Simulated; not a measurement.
## Formation energy of PaSb (antiNiAs structure)

Method: PBEsol, scalar-relativistic; collinear spin; PAW, 420 eV, Γ-centred 10×10×4 mesh, 0.05 eV Gaussian smearing. The datasets are the program's generated set soft_2.

This is a trial structure: such lanthanide and actinide compounds mostly take the rock-salt structure.

It takes space group P6_3/mmc (No. 194, hexagonal). The conventional cell has a = 4.028 Å, b = 4.028 Å, c = 7.878 Å, α = 90.00°, β = 90.00°, γ = 120.00°. Pa (site symmetry -6m2) has 6 Sb at 3.05 Å as nearest neighbours. Sb (site symmetry -3m) is surrounded by 6 Pa at 3.05 Å. (Neighbours are counted to 15 % beyond the shortest distance.)

The elements were computed in their standard states with the same datasets, cutoff and functional (metals past bismuth relaxed, though not below 94.5 % of their measured volumes, the rest of the way estimated from pressure and bulk modulus). Absolute energies hang on the potentials; compare differences alone.

Energy of the relaxed cell (4 atoms, smearing extrapolated to zero): -39751.292 eV. Elements, in eV/atom: Pa -13466.883, Sb -6408.086.

What is the formation energy?

[-39751.292 − (2 × -13466.883 + 2 × -6408.086)] / 4 = -0.34 eV/atom, or -33 kJ per mole of atoms.

The value is for 0 K, without zero-point energy. A negative value shows stability against the elements alone, not against other compounds or structures.

Scalar-relativistic only: spin–orbit splittings of the heavy atoms' levels are missing. The run wasn't fully tested for a lower electronic state. The starting moments died out; a magnetic state reached from other starts isn't excluded.

Timing: a run of the calculation behind this (4 atoms in its input, 2 SCF iterations) took 34 s of wall time on 4 threads of Arm Neoverse V1, with a peak memory of 1.1 GiB. Command: `dft run input.yaml --threads 4 --pin off --max-ram 4096MiB --backend cpu --events-out ev --progress --plain --runs-dir out`. The host was shared, and the program was a development build.
